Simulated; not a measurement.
Input:

Input:
```yaml
crystal:
  lattice:
    - [0.0, 3.10005, 3.10005]
    - [3.10005, 0.0, 3.10005]
    - [3.10005, 3.10005, 0.0]
  atoms:
    - { symbol: Ba, position: [0.0, 0.0, 0.0] }
    - { symbol: F, position: [0.25, 0.25, 0.25] }
    - { symbol: F, position: [0.75, 0.75, 0.75] }
kpoints:
  mp_grid: { grid: [7, 7, 7] }
basis: { xc_grid: 2 }
hamiltonian:
  xc: pbe
  pseudopotentials: { kind: paw }
scf:
  occupations: { method: gaussian, width: 0.05 }
relax:
  f_tol: 0.02
  max_steps: 150
  cell: {}
output: { eigenvalues: true }
```

Output (shortened):

```
Pseudopotential: Ba, paw, valence charge 10
Pseudopotential: F, paw, valence charge 7
Functional definition: PBE
Crystal: 3 atoms, lattice volume = 59.585 Å³
Basis set: ecut = 420 eV, 1211 PW (Γ), exchange–correlation on 60×60×60 points (8 copies of the dense FFT grid, shifted against one another)
Bands: 16, of which v1, the nominal top of the filled ones, is band 12 counted from 1 (11 counted from 0)
Symmetry: 48 space group operations
Space group: Fm-3m (ITA 225), of the structure as read, at distance tolerance 3.9e-5 Å
k-points: 20 of 343
SCF iter   1: F=—  HF=-7572.403749 eV  |F-HF|=—  |Δ(HF+E_count)|=         —  Δρ=6.32e-4  dr2=1.99e-4  ethr=1.77e-3  ⟨swp⟩=7.5  Hψ=2216  notcnv=0
preconditioner: auto → none
SCF iter   2: F=—  HF=-7572.404274 eV  |F-HF|=—  |Δ(HF+E_count)|=   5.25e-4  Δρ=9.13e-4  dr2=3.35e-4  ethr=8.30e-7  ⟨swp⟩=2.0  Hψ=735  notcnv=0
SCF iter   3: F=—  HF=-7572.404239 eV  |F-HF|=—  |Δ(HF+E_count)|=   3.55e-5  Δρ=2.37e-4  dr2=2.26e-5  ethr=8.30e-7  ⟨swp⟩=2.0  Hψ=441  notcnv=0
SCF iter   4: F=—  HF=-7572.404408 eV  |F-HF|=—  |Δ(HF+E_count)|=   1.70e-4  Δρ=1.42e-4  dr2=1.03e-5  ethr=9.41e-8  ⟨swp⟩=2.4  Hψ=551  notcnv=0
SCF iter   5: F=—  HF=-7572.404407 eV  |F-HF|=—  |Δ(HF+E_count)|=   1.22e-6  Δρ=6.06e-5  dr2=1.74e-6  ethr=4.31e-8  ⟨swp⟩=2.6  Hψ=427  notcnv=0
SCF iter   6: F=—  HF=-7572.404407 eV  |F-HF|=—  |Δ(HF+E_count)|=   2.98e-7  Δρ=2.37e-5  dr2=2.90e-7  ethr=7.27e-9  ⟨swp⟩=2.3  Hψ=409  notcnv=0
SCF iter   7: F=-7572.404407 eV  HF=-7572.404407 eV  |F-HF|=1.78e-8  |Δ(HF+E_count)|=   7.06e-8  Δρ=6.18e-6  dr2=2.01e-8  ethr=4.17e-10  ⟨swp⟩=6.0  Hψ=1679  notcnv=0
SCF 1 converged in 7 iterations: F = -7572.404407 eV  dr2 = 2.01e-8
relax step   1: F+E_penalty+E_count = -7572.40440656 eV  Δ(F+E_penalty+E_count) = +0.000e0 eV  max|allowed force component| = 5.397e-18 eV/Å  Δτ_max = 0.0000 Å  P = +1.272 GPa  Ω = 59.585 Å³  (7 SCF iters, dr2 threshold 1.00e-7 eV, accepted)
Crystal: 3 atoms, lattice volume = 62.323 Å³
Basis set: ecut = 420 eV, 1243 PW (Γ), exchange–correlation on 60×60×60 points (8 copies of the dense FFT grid, shifted against one another)
iter 1 solved again at ethr=3.21e-5 eV; its pass at ethr=3.10e-3 eV (dr2=7.69e-3 eV) is discarded
SCF iter   1: F=—  HF=-7572.398818 eV  |F-HF|=—  |Δ(HF+E_count)|=         —  Δρ=2.89e-3  dr2=7.76e-3  ethr=3.21e-5  ⟨swp⟩=1.2  Hψ=2357  notcnv=0
preconditioner: auto → none
SCF iter   2: F=—  HF=-7572.396071 eV  |F-HF|=—  |Δ(HF+E_count)|=   2.75e-3  Δρ=2.77e-3  dr2=2.39e-3  ethr=3.21e-5  ⟨swp⟩=3.4  Hψ=640  notcnv=0
SCF iter   3: F=—  HF=-7572.395532 eV  |F-HF|=—  |Δ(HF+E_count)|=   5.39e-4  Δρ=6.73e-4  dr2=3.01e-4  ethr=9.95e-6  ⟨swp⟩=2.0  Hψ=584  notcnv=0
SCF iter   4: F=—  HF=-7572.395525 eV  |F-HF|=—  |Δ(HF+E_count)|=   6.80e-6  Δρ=1.99e-4  dr2=2.15e-5  ethr=1.26e-6  ⟨swp⟩=2.2  Hψ=477  notcnv=0
SCF iter   5: F=—  HF=-7572.395634 eV  |F-HF|=—  |Δ(HF+E_count)|=   1.09e-4  Δρ=2.64e-5  dr2=4.16e-7  ethr=8.96e-8  ⟨swp⟩=2.5  Hψ=537  notcnv=0
SCF iter   6: F=-7572.395635 eV  HF=-7572.395635 eV  |F-HF|=1.45e-9  |Δ(HF+E_count)|=   5.87e-7  Δρ=4.29e-6  dr2=4.51e-9  ethr=1.25e-9  ⟨swp⟩=6.8  Hψ=1853  notcnv=0
SCF 2 converged in 6 iterations: F = -7572.395635 eV  dr2 = 4.51e-9
relax step   2: F+E_penalty+E_count = -7572.39563491 eV  Δ(F+E_penalty+E_count) = +8.772e-3 eV  max|allowed force component| = 4.703e-17 eV/Å  Δτ_max = 0.0000 Å  P = -1.448 GPa  Ω = 62.323 Å³  energy of the carried Pulay correction = -6.501e-3 eV  (6 SCF …
Crystal: 3 atoms, lattice volume = 60.834 Å³
iter 1 solved again at ethr=9.93e-6 eV; its pass at ethr=3.10e-3 eV (dr2=2.38e-3 eV) is discarded
SCF iter   1: F=—  HF=-7572.406490 eV  |F-HF|=—  |Δ(HF+E_count)|=         —  Δρ=1.62e-3  dr2=2.26e-3  ethr=9.93e-6  ⟨swp⟩=1.2  Hψ=2289  notcnv=0
preconditioner: auto → none
SCF iter   2: F=—  HF=-7572.406141 eV  |F-HF|=—  |Δ(HF+E_count)|=   3.49e-4  Δρ=1.56e-3  dr2=7.45e-4  ethr=9.42e-6  ⟨swp⟩=3.0  Hψ=608  notcnv=0
SCF iter   3: F=—  HF=-7572.406018 eV  |F-HF|=—  |Δ(HF+E_count)|=   1.24e-4  Δρ=3.65e-4  dr2=8.22e-5  ethr=3.10e-6  ⟨swp⟩=2.0  Hψ=493  notcnv=0
SCF iter   4: F=—  HF=-7572.406138 eV  |F-HF|=—  |Δ(HF+E_count)|=   1.20e-4  Δρ=9.78e-5  dr2=4.60e-6  ethr=3.42e-7  ⟨swp⟩=2.7  Hψ=500  notcnv=0
SCF iter   5: F=—  HF=-7572.406140 eV  |F-HF|=—  |Δ(HF+E_count)|=   2.76e-6  Δρ=1.08e-5  dr2=5.48e-8  ethr=1.92e-8  ⟨swp⟩=2.4  Hψ=494  notcnv=0
SCF iter   6: F=—  HF=-7572.406141 eV  |F-HF|=—  |Δ(HF+E_count)|=   3.41e-7  Δρ=1.50e-6  dr2=5.98e-10  ethr=2.28e-10  ⟨swp⟩=2.1  Hψ=507  notcnv=0
SCF iter   7: F=-7572.406141 eV  HF=-7572.406141 eV  |F-HF|=1.91e-11  |Δ(HF+E_count)|=  5.71e-10  Δρ=2.00e-7  dr2=9.96e-12  ethr=1.00e-12  ⟨swp⟩=7.8  Hψ=2119  notcnv=0
SCF 3 converged in 7 iterations: F = -7572.406141 eV  dr2 = 9.96e-12
relax step   3: F+E_penalty+E_count = -7572.40614080 eV  Δ(F+E_penalty+E_count) = -1.734e-3 eV  max|allowed force component| = 3.392e-17 eV/Å  Δτ_max = 0.0000 Å  P = -0.036 GPa  Ω = 60.834 Å³  energy of the carried Pulay correction = -3.004e-3 eV  (7 SCF iters, accepted)
Crystal: 3 atoms, lattice volume = 60.834 Å³
iter 1 solved again at ethr=9.79e-7 eV; its pass at ethr=3.10e-3 eV (dr2=2.35e-4 eV) is discarded
SCF iter   1: F=—  HF=-7572.409479 eV  |F-HF|=—  |Δ(HF+E_count)|=         —  Δρ=1.94e-4  dr2=3.41e-6  ethr=9.79e-7  ⟨swp⟩=2.1  Hψ=2935  notcnv=0
preconditioner: auto → none
SCF iter   2: F=—  HF=-7572.409590 eV  |F-HF|=—  |Δ(HF+E_count)|=   1.11e-4  Δρ=8.43e-5  dr2=1.46e-6  ethr=1.42e-8  ⟨swp⟩=2.0  Hψ=542  notcnv=0
SCF iter   3: F=—  HF=-7572.409592 eV  |F-HF|=—  |Δ(HF+E_count)|=   2.08e-6  Δρ=5.03e-5  dr2=3.48e-7  ethr=6.06e-9  ⟨swp⟩=2.0  Hψ=450  notcnv=0
SCF iter   4: F=—  HF=-7572.409593 eV  |F-HF|=—  |Δ(HF+E_count)|=   9.11e-7  Δρ=4.34e-6  dr2=3.33e-9  ethr=1.45e-9  ⟨swp⟩=2.0  Hψ=540  notcnv=0
SCF iter   5: F=—  HF=-7572.409593 eV  |F-HF|=—  |Δ(HF+E_count)|=   7.16e-9  Δρ=6.00e-7  dr2=5.63e-11  ethr=1.39e-11  ⟨swp⟩=2.0  Hψ=541  notcnv=0
SCF iter   6: F=-7572.409593 eV  HF=-7572.409593 eV  |F-HF|=6.37e-12  |Δ(HF+E_count)|=  2.39e-10  Δρ=7.12e-8  dr2=1.06e-12  ethr=1.00e-12  ⟨swp⟩=6.2  Hψ=1617  notcnv=0
SCF 4 converged in 6 iterations: F = -7572.409593 eV  dr2 = 1.06e-12
relax step   4: F+E_penalty+E_count = -7572.40959284 eV  Δ(F+E_penalty+E_count) = -3.452e-3 eV  max|allowed force component| = 3.932e-17 eV/Å  Δτ_max = 0.0000 Å  P = +0.087 GPa  Ω = 60.834 Å³  stress off target by 8.65e-2 GPa  SCF on the basis re-selected at …
basis re-selected at this cell: Δ(F+E_penalty+E_count) = -3.452e-3 eV, ΔP = +0.123 GPa vs the last step
Crystal: 3 atoms, lattice volume = 60.919 Å³
iter 1 solved again at ethr=2.62e-8 eV; its pass at ethr=3.10e-3 eV (dr2=6.29e-6 eV) is discarded
SCF iter   1: F=—  HF=-7572.409319 eV  |F-HF|=—  |Δ(HF+E_count)|=         —  Δρ=8.83e-5  dr2=6.94e-6  ethr=2.62e-8  ⟨swp⟩=2.0  Hψ=2261  notcnv=0
preconditioner: auto → none
SCF iter   2: F=—  HF=-7572.409415 eV  |F-HF|=—  |Δ(HF+E_count)|=   9.56e-5  Δρ=8.26e-5  dr2=2.07e-6  ethr=2.62e-8  ⟨swp⟩=2.1  Hψ=512  notcnv=0
SCF iter   3: F=—  HF=-7572.409415 eV  |F-HF|=—  |Δ(HF+E_count)|=   3.34e-7  Δρ=2.02e-5  dr2=2.74e-7  ethr=8.65e-9  ⟨swp⟩=2.0  Hψ=540  notcnv=0
SCF iter   4: F=—  HF=-7572.409415 eV  |F-HF|=—  |Δ(HF+E_count)|=   4.92e-8  Δρ=5.95e-6  dr2=1.96e-8  ethr=1.14e-9  ⟨swp⟩=2.6  Hψ=479  notcnv=0
SCF iter   5: F=-7572.409415 eV  HF=-7572.409415 eV  |F-HF|=5.30e-10  |Δ(HF+E_count)|=   1.29e-8  Δρ=7.97e-7  dr2=3.49e-10  ethr=7.80e-11  ⟨swp⟩=5.2  Hψ=1600  notcnv=0
SCF 5 converged in 5 iterations: F = -7572.409415 eV  dr2 = 3.49e-10
relax step   5: F+E_penalty+E_count = -7572.40941483 eV  Δ(F+E_penalty+E_count) = +1.780e-4 eV  max|allowed force component| = 5.127e-17 eV/Å  Δτ_max = 0.0000 Å  P = +0.008 GPa  Ω = 60.919 Å³  energy of the carried Pulay correction = -2.029e-4 eV  (5 SCF …
Crystal: 3 atoms, lattice volume = 60.919 Å³
iter 1 solved again at ethr=7.51e-7 eV; its pass at ethr=3.10e-3 eV (dr2=1.80e-4 eV) is discarded
SCF iter   1: F=—  HF=-7572.409462 eV  |F-HF|=—  |Δ(HF+E_count)|=         —  Δρ=7.99e-6  dr2=6.01e-9  ethr=7.51e-7  ⟨swp⟩=2.2  Hψ=2945  notcnv=0
preconditioner: auto → none
SCF iter   2: F=—  HF=-7572.409560 eV  |F-HF|=—  |Δ(HF+E_count)|=   9.73e-5  Δρ=3.97e-6  dr2=1.46e-9  ethr=2.51e-11  ⟨swp⟩=3.0  Hψ=792  notcnv=0
SCF iter   3: F=—  HF=-7572.409560 eV  |F-HF|=—  |Δ(HF+E_count)|=   3.76e-9  Δρ=1.16e-6  dr2=1.37e-10  ethr=6.10e-12  ⟨swp⟩=2.1  Hψ=499  notcnv=0
SCF iter   4: F=-7572.409560 eV  HF=-7572.409560 eV  |F-HF|=2.27e-11  |Δ(HF+E_count)|=  4.30e-10  Δρ=2.63e-7  dr2=2.93e-11  ethr=1.00e-12  ⟨swp⟩=8.3  Hψ=2165  notcnv=0
SCF 6 converged in 4 iterations: F = -7572.409560 eV  dr2 = 2.93e-11
relax step   6: F+E_penalty+E_count = -7572.40955963 eV  Δ(F+E_penalty+E_count) = -1.448e-4 eV  max|allowed force component| = 5.281e-17 eV/Å  Δτ_max = 0.0000 Å  P = +0.011 GPa  Ω = 60.919 Å³  stress off target by 1.11e-2 GPa  SCF on the basis re-selected at …
basis re-selected at this cell: Δ(F+E_penalty+E_count) = -1.448e-4 eV, ΔP = +0.003 GPa vs the last step
the relaxation is at rest under the 48 symmetry operations that the run kept from its start: a minimum is not shown …
SCF converged after 4 iterations
Stability not checked: this state was not tested for a lower state beside it, because too few of the mixer's solves of this state at the end of the SCF gave a …
Free energy (F): -7572.409560 eV
Harris-Foulkes:  -7572.409560 eV  (|F-HF|=2.27e-11)
Internal energy: -7572.409560 eV  (E = F + TS)
E sigma→0 (E₀):  -7572.409560 eV
Fermi energy:    6.284068 eV
--- Per-component energies (eV) ---
  E_band       = -106.644656
  E_kinetic    = 583.081877
  E_local      = -1565.572147  (includes V_loc(G=0)·N_el)
  E_nonlocal   = 203.428752
  E_hartree    = 591.420742
  E_xc         = -329.906896
  E_vxc        = -342.932930  (∫ρ·V_xc dr)
  E_paw        = -5626.505399  (= ΣΔE_a)
  E_vpaw       = -167.495591  (= ΣTr[D̂ρ^β])
  E_aug_tail   = 0.004121  (compensation charges beyond the density's cutoff)
  E_ewald      = -1428.360609
  E_smearing   =  0.000000  (= −TS)
  E_closure    = 0.000000  (closes the sum)
  Σ components = -7572.409560   (vs F -7572.409560, Δ=0.00e0)
  [band-id]    e_kinetic+e_local+e_nonlocal+2·e_hartree+e_vxc+e_vpaw+e_augmentation_tail = -106.644435   (vs E_band -106.644656, Δ=2.21e-4)
--- Forces (eV/Å), atoms counted from 1 ---
  atom   1  Ba     0.00000000     0.00000000     0.00000000
  atom   2  F      0.00000000     0.00000000     0.00000000
  atom   3  F      0.00000000     0.00000000     0.00000000
  max |Σ_I F_I| component: 1.16e-17 eV/Å
--- Stress (GPa, compression-positive) ---
        0.011110       0.000000       0.000000
        0.000000       0.011110       0.000000
        0.000000       0.000000       0.011110
  P = ⅓ Tr σ = 0.0111 GPa (0.111 kbar)
--- Band table (eV; the first three rows and the last of 20) ---
  k-point 0: bands = ["-20.1129", "-15.9688", "-15.9319", "-4.9790", "-4.9790", "-4.9790", "1.5182", "1.5182", "1.5182", "2.8438", "2.8438", "2.8438", "9.6590", "12.1128", "12.1128", "14.2081"]
  k-point 1: bands = ["-20.0788", "-15.9887", "-15.9721", "-5.0130", "-5.0077", "-5.0077", "1.5981", "1.5981", "1.7133", "2.7150", "2.8189", "2.8189", "10.1011", "12.0904", "12.0904", "13.9544"]
  k-point 2: bands = ["-19.9993", "-16.0875", "-16.0118", "-5.0810", "-5.0703", "-5.0703", "1.7692", "1.7692", "2.1529", "2.4773", "2.7736", "2.7736", "11.0322", "12.0732", "12.0732", "13.4049"]
  k-point 19: bands = ["-19.8604", "-16.1840", "-16.1504", "-5.3322", "-5.1493", "-5.0399", "1.7782", "2.3180", "2.4593", "2.5897", "2.7205", "2.7601", "10.5078", "12.5073", "12.6417", "13.0186"]
--- Relaxed structure (4 steps of the walk, 3 accepted, 2 SCFs on fresh bases) ---
  F+E_penalty+E_count = -7572.40955963 eV   max|allowed force component| = 5.281e-17 eV/Å   (the final SCF, on the basis selected at the relaxed cell)
  cell:  # Å, volume = 60.9188 Å³
    - [0.0, 3.1230132320723034, 3.1230132320723034]
    - [3.1230132320723034, 0.0, 3.1230132320723034]
    - [3.1230132320723034, 3.1230132320723034, 0.0]
  atoms:
    - { symbol: Ba, position: [0.0, 0.0, 0.0] }
    - { symbol: F, position: [0.25, 0.25, 0.25] }
    - { symbol: F, position: [0.75, 0.75, 0.75] }
```

Cost: very roughly 6 core-seconds on shared cores.

The PBE relaxation kept the symmetry of its start. Spin–orbit coupling is left out wherever it is not named.

Potentials: the later of the program's two PAW sets.

The program is a plane-wave DFT code.
